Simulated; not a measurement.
CsGeI3:
```
CELL_PARAMETERS angstrom
      4.25243     2.45514     3.62020
     -4.25243     2.45514     3.62020
      0.00000    -4.91029     3.62020
ATOMIC_POSITIONS crystal
  Cs 0.59717 0.59717 0.59717
  Ge 0.12671 0.12671 0.12671
  I  0.09034 0.09034 0.58343
  I  0.09034 0.58343 0.09034
  I  0.58343 0.09034 0.09034
```

Relaxed with PBE. Independent-particle spectrum: no excitons, no local fields, no scissors shift; 0.1 eV broadening; ε₁ of the summed bands alone.

### Question
Tabulate the dielectric function from DFT-PBE with PAW potentials.

### Answer


```tsv
E (eV)	ε₁ xx	ε₂ xx	ε₁ zz	ε₂ zz
0.0	6.92	0.00	6.68	0.00
0.5	7.11	0.00	6.90	0.00
1.0	7.89	0.02	8.22	0.30
1.5	9.53	1.41	8.54	2.05
2.0	10.38	4.91	7.73	5.74
2.5	6.29	8.30	5.42	6.04
3.0	2.00	5.56	2.09	3.98
3.5	1.88	5.33	3.68	4.38
4.0	1.36	3.57	2.84	3.85
4.5	2.35	2.54	2.38	2.89
5.0	3.22	2.74	2.89	2.77
5.5	3.38	3.96	3.99	3.25
6.0	3.11	5.36	3.46	5.38
6.5	0.80	4.71	0.92	4.55
7.0	0.13	3.73	0.29	3.85
7.5	1.05	2.87	0.98	2.82
8.0	1.08	3.81	1.74	3.17
8.5	-0.12	3.98	-0.23	4.12
9.0	-0.77	2.62	-0.24	2.89
9.5	-0.57	2.15	-0.48	2.43
10.0	-0.32	1.68	-0.14	1.83
10.5	-0.16	1.49	0.04	1.83
11.0	-0.12	1.17	-0.11	1.37
11.5	0.38	1.05	0.30	1.19
12.0	0.46	1.05	0.55	1.10
```

### Question
From ε at 3.0 eV (xx: 2.00 + 5.56i), find n, k, the normal reflectivity and the absorption coefficient.

### Answer
n = 1.99, k = 1.398, R = 27 %, α = 2kE/ħc = 430000 cm⁻¹.

With all bands, ε∞ without local fields is 6.99 (xx = yy), 6.74 (zz).

Space group R3m. The first step of the workflow began from a Materials Project structure, measured or hypothetical; the Crystallography Open Database files this formula in space group No. 160, but the cells were not matched. Whether it is the stable phase at ambient conditions was not checked. The cell was relaxed with PBE under the symmetry of its start; of distortions, only those at the zone centre were tested. Spin–orbit coupling is left out wherever it is not named.

Potentials: the later of the program's two PAW sets.
